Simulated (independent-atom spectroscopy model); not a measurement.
Line intensities are computed for a thin foil, without absorption or detector efficiency. Only a fixed set of main lines is modelled (Kα, Kβ; from Sc Lℓ, Lη, Lα, Lβ1-4,6,15, Lγ1-3; from Gd Mα and Mβ, which are rough), and Siegbahn partners within 80 eV are merged at their weighted mean. Lines under 0.5 % are left out. Conditions: 200 keV beam, spectrum up to 40 keV.

Problem. Which composition gives this spectrum?

| energy (keV) | relative intensity |
| --- | --- |
| 1.792 | 3.9 |
| 1.876 | 1.4 |
| 2.042 | 100.0 |
| 2.124 | 41.3 |
| 2.171 | 0.63 |
| 2.196 | 6.6 |
| 2.219 | 1.2 |
| 2.304 | 0.51 |
| 2.503 | 0.96 |
| 2.634 | 1.2 |
| 2.984 | 32.3 |
| 3.151 | 12.3 |
| 3.223 | 3.0 |
| 3.348 | 3.0 |
| 3.520 | 1.1 |
| 3.747 | 0.54 |
| 15.691 | 17.6 |
| 15.775 | 33.7 |
| 17.662 | 8.4 |
| 17.969 | 1.2 |
| 21.990 | 3.8 |
| 22.163 | 7.2 |
| 24.932 | 2.0 |

In this model the signal per atom, relative to the largest, is 1.00 for the peak at 2.042, 0.970 for the peak at 2.984.

A. ZrAg
B. Zr₃Ag
C. ZrAg₂
D. Zr₂Ag

Solution. B. Assignments: 1.792 Zr Lℓ, 1.876 Zr Lη, 2.042 Zr Lα1,2, 2.124 Zr Lβ1, 2.171 Zr Lβ6, 2.196 Zr Lβ3,4, 2.219 Zr Lβ2,15, 2.304 Zr Lγ1, 2.503 Zr Lγ2,3, 2.634 Ag Lℓ, 2.984 Ag Lα1,2, 3.151 Ag Lβ1, 3.223 Ag Lβ3,4, 3.348 Ag Lβ2,15, 3.520 Ag Lγ1, 3.747 Ag Lγ2,3, 15.691 Zr Kα2, 15.775 Zr Kα1, 17.662 Zr Kβ1,3, 17.969 Zr Kβ2, 21.990 Ag Kα2, 22.163 Ag Kα1, 24.932 Ag Kβ1,3. Intensity over signal per atom gives Zr 100.0/1.00 ≈ 100, Ag 32.3/0.970 ≈ 33, in the ratio 3 : 1.
